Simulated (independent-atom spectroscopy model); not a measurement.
Simulated without chemical shifts from Dirac-Slater cross sections, dipole angular factors and TPP-2M paths; analyser transmission is flat. The TPP-2M gap parameter is set to 0, which shortens the paths if the solid is an insulator. Listed are full shells bound by more than 14 eV, with kinetic energy above 150 eV and area above 1 % of the strongest (a doublet is listed only if both partners pass the cuts on binding and kinetic energy, and then whole if its stronger partner passes 1 %); Auger lines and the 2s levels of N, O and F are left out, and shallow levels are bands in real solids. Conditions: photon energy 1486.7 eV, 54.7° between source and analyser; density 5.311 g/cm³.

Question: Every element of the compound shows at least one peak. Which elements are present, and in what ratio?

```csv
binding energy (eV),relative intensity
26.7,2.5
33.6,1.2
52.7,25.0
57.3,1.2
72.6,16.0
91.3,11.0
117.8,22.1
196.3,29.5
206.1,20.4
359.2,15.1
412.4,6.2
506.8,5.0
706.8,100.0
719.9,51.2
844.6,38.0
```

In this model the signal per atom, relative to the largest, is 1.00 for the peak at 196.3, 0.847 for the peak at 706.8, 0.0934 for the peak at 117.8.

Answer: LuAl₈Fe₄. Assignments: 26.7 Lu 5p3/2, 33.6 Lu 5p1/2, 52.7 Fe 3p, 57.3 Lu 5s, 72.6 Al 2p, 91.3 Fe 3s, 117.8 Al 2s, 196.3 Lu 4d5/2, 206.1 Lu 4d3/2, 359.2 Lu 4p3/2, 412.4 Lu 4p1/2, 506.8 Lu 4s, 706.8 Fe 2p3/2, 719.9 Fe 2p1/2, 844.6 Fe 2s. Intensity over signal per atom gives Lu 29.5/1.00 ≈ 30, Fe 100.0/0.847 ≈ 120, Al 22.1/0.0934 ≈ 240, in the ratio 1 : 4 : 8.
